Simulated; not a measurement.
CdWO$_{4}$:
```yaml
crystal:
  lattice:
    - [5.03552, 0.00000, 0.00000]
    - [0.00000, 5.89611, 0.00000]
    - [-0.10809, 0.00000, 5.06783]
  atoms:
    - { symbol: Cd, position: [0.50000, 0.69259, 0.75000] }
    - { symbol: Cd, position: [0.50000, 0.30741, 0.25000] }
    - { symbol: W, position: [0.00000, 0.17818, 0.75000] }
    - { symbol: W, position: [0.00000, 0.82182, 0.25000] }
    - { symbol: O, position: [0.79844, 0.09592, 0.05017] }
    - { symbol: O, position: [0.20156, 0.90408, 0.94983] }
    - { symbol: O, position: [0.20156, 0.09592, 0.44983] }
    - { symbol: O, position: [0.79844, 0.90408, 0.55017] }
    - { symbol: O, position: [0.75824, 0.36957, 0.61507] }
    - { symbol: O, position: [0.24176, 0.63043, 0.38493] }
    - { symbol: O, position: [0.24176, 0.36957, 0.88493] }
    - { symbol: O, position: [0.75824, 0.63043, 0.11507] }
```

Relaxed with r²SCAN. Special points in fractions of this cell's reciprocal vectors: Γ (0.000, 0.000, 0.000); Z (0.000, 0.500, 0.000); D (0.000, 0.500, 0.500); B (0.000, 0.000, 0.500); A (-0.500, 0.000, 0.500); E (-0.500, 0.500, 0.500); C2 (-0.500, 0.500, 0.000); Y2 (-0.500, 0.000, 0.000).

List the band energies nearest the valence-band maximum at these points for the unnamed program at the r²SCAN level (PAW).

In eV from the valence-band maximum; about four levels below and three above (degenerate sets whole), none deeper than 8.9 eV; points with the same levels are listed once.

| k | below | above |
|---|---|---|
| Γ | -0.71 -0.56 -0.38 -0.26 | 3.81 4.23 4.25 |
| Z | -0.86 -0.73 -0.63 -0.03 | 3.44 4.23 4.37 |
| D | -0.69 -0.69 -0.15 -0.15 | 3.85 3.85 4.47 4.47 |
| B | -0.59 -0.59 -0.15 -0.15 | 3.95 3.95 4.28 4.28 |
| A | -0.49 -0.49 -0.25 -0.25 | 4.02 4.02 4.65 4.65 |
| E | -0.85 -0.85 -0.46 -0.46 | 4.11 4.11 4.42 4.42 |
| C2 | -0.75 -0.61 -0.61 -0.45 | 3.80 4.28 4.31 |
| Y2 | -0.58 -0.33 -0.27 -0.27 | 4.00 4.15 4.22 |

Space group P2/c. The first step of the workflow began from a Materials Project structure, measured or hypothetical; the Crystallography Open Database files this formula in space group No. 13, but the cells were not matched. Whether it is the stable phase at ambient conditions was not checked. The r²SCAN relaxation kept the symmetry of its start; whether a distortion lowers the energy is not shown. No spin polarisation was allowed. No Hubbard U is applied. Spin–orbit coupling is left out wherever it is not named.

Potentials: the later of the program's two PAW sets.
